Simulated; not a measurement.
How far is this ZnSeS from the hull?

Computed with an electronic-structure code, DFT PBE, scalar-relativistic, plane waves, PAW. All cells share a 420 eV cutoff and Γ-centred k meshes spaced at most about 0.3 Å⁻¹ (about 0.25 or finer for metals, 2π included). No spin polarisation.

Energies over the elements count from the elements' standard structures at the same level, with no fitted energy shifts.

These are static total energies at zero pressure. The reference forms of S and Se are held partly by dispersion forces, which this level lacks.

The competitors are the elements and 6 reference phases of this chemical system (from databases or known types: Zn2SeS, ZnS, ZnS2, ZnS3, ZnSe, ZnSe2), relaxed at the same level; other known phases may be missing.

The candidate was reached from: a relaxed cell, shaken at random and relaxed again.

```
Zn Se S
1.0
     3.93338    0.00000    0.00000
    -0.06478    5.25627    0.00000
    -0.00507   -2.29595    6.28171
Zn Se S
2 2 2
Direct
  0.00077 0.33864 0.33254
  0.50034 0.84196 0.82913
  0.49732 0.98587 0.25166
  0.99712 0.48683 0.75241
  0.00226 0.17336 0.91702
  0.50220 0.67335 0.41723
```

The lowest competing mixture at this composition:

| phase | space group | source | share of atoms | ΔE_f (eV/atom) |
| --- | --- | --- | --- | --- |
| Se | - | element | 0.3333 | 0.000 |
| ZnS | F-43m (No. 216) | COD | 0.6667 | -0.822 |

Q: What are the hull's energy here, the candidate's formation energy and its margin?

A: The hull lies at -0.548 eV/atom, the weighted sum of the last column. The candidate has -0.247 eV/atom, which is 0.30 eV/atom above it. The candidate matches no cell in the subsets of the Crystallography Open Database and the Materials Project at hand. The margin is far too high for a likely synthesis.
